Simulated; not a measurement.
## fluorite-structured ThI2

Computed with an electronic-structure code (plane waves, PAW, 420 eV cutoff): PBEsol, scalar-relativistic, no spin polarisation, 8×8×8 k-mesh, Gaussian smearing of 0.05 eV; PAW files: the program's generated set soft_2.

```yaml
crystal:
  lattice:
    - [0.00000, 3.74236, 3.74236]
    - [3.74236, 0.00000, 3.74236]
    - [3.74236, 3.74236, 0.00000]
  atoms:
    - { symbol: Th, position: [0.00000, 0.00000, 0.00000] }
    - { symbol: I, position: [0.25000, 0.25000, 0.25000] }
    - { symbol: I, position: [0.75000, 0.75000, 0.75000] }
```

The cell came from substitution into a structure type; whether the compound takes it is for experiment to say.

The cell is relaxed to zero pressure at this level.

The cell has space group Fm-3m (read at 0.01 Å). In it the stress is 0.10, 0.10, 0.10, 0.00, 0.00, 0.00 GPa and the largest force component 0.000 eV/Å. Each change below starts from this cell, without further relaxation. Stress is in GPa, positive in compression, in the order xx, yy, zz, yz, xz, xy; energies are counted from the cell above and are free energies with the smearing's entropy, which match forces and stress in a metal.

**Question.** What happens when atom 3 (I) is moved by 0.02 Å along y?

**Answer.** The energy changes by 0.8 meV per cell, and the force on it along the shift is -0.083 eV/Å (−F/u = 4.13 eV/Å²). Stress: 0.10, 0.10, 0.10, 0.00, 0.23, 0.00.
```tsv
atom	Fx (eV/Å)	Fy	Fz
Th1	0.000	0.049	0.000
I2	0.000	0.034	0.000
I3	0.000	-0.083	0.000
```

**Question.** A single strain component, atoms carried along, gave the stress 0.15, 0.11, 0.11, 0.57, 0.00, 0.00. Which component, and about how large?

**Answer.** An engineering strain of -2 % in yz; the energy changes by 3.7 meV per cell.

For elements this heavy, spin–orbit coupling would shift levels and gaps; it isn't included here. Compounds of this kind are often insulators, so the metal found may come from the functional, which lacks a U or exact exchange, or from the structure.

Run times: 3 timed runs behind this (PBEsol single point; inputs of 3 atoms) took 8.8 to 19 s of wall time each, on 4 threads of Arm Neoverse N1. Launch command: `dft run input.yaml --threads 4 --pin off --max-ram 4096MiB --backend cpu --events-out ev --progress --plain --runs-dir out`. The hosts were shared with other jobs. The program was a development build.
